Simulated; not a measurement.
Simulated powder pattern, Mo Kα, λ = 0.71073 Å (kinematic, ideal powder, no thermal factors, no anomalous dispersion; the 30 strongest lines at most, above 1 %, up to 2θ = 45°):

```tsv
2θ (°)	I/Imax (%)
11.02	87
18.47	100
18.51	98
22.14	6.6
25.04	21
25.06	21
27.38	4.1
27.45	7.9
27.48	3.8
33.04	8.6
33.14	8.6
33.47	6.0
33.58	1.1
33.68	2.3
33.74	1.2
35.72	9.1
37.45	2.1
37.53	2.0
40.47	4.1
40.52	4.0
40.53	3.9
40.53	4.0
42.16	2.2
42.27	4.3
42.36	3.0
43.29	3.3
43.40	3.3
```

The pattern belongs to a structure relaxed with the unnamed program at the LDA level (PAW).

Q: Pick the material that matches.
(A) O, α-O2
(B) HfO2, CdI2 type
(C) LiTaO3, P4mm (Ta on 1b, Li on 1a, O on 1b, O on 2c)
(D) LaLuO3, cubic perovskite

A: A, O, α-O2

Q: Give the lattice parameters.

A: a = 3.279 Å, b = 3.276 Å, c = 4.042 Å, β = 113.7°.

Space group C2/m (α-O2). Symmetry was held in the LDA relaxation, as lowered by the spin order. The final state is antiferromagnetic, chosen from 5 collinear starts compared on coarse meshes (ties went to the first, and starts can fall back to one state), not a proven ground state. Textbook magnetic order: antiferromagnetic. The substance is a gas or liquid at ambient conditions; this is its low-temperature solid. No Hubbard U is applied. A crystal of weakly bound molecules computed without a dispersion correction: the cell and the soft elastic constants depend strongly on that.

Potentials: the earlier of the program's two PAW sets. The files were generated under PBE; for other functionals the program regenerates the frozen cores, and for LDA and PBEsol the local potential too.
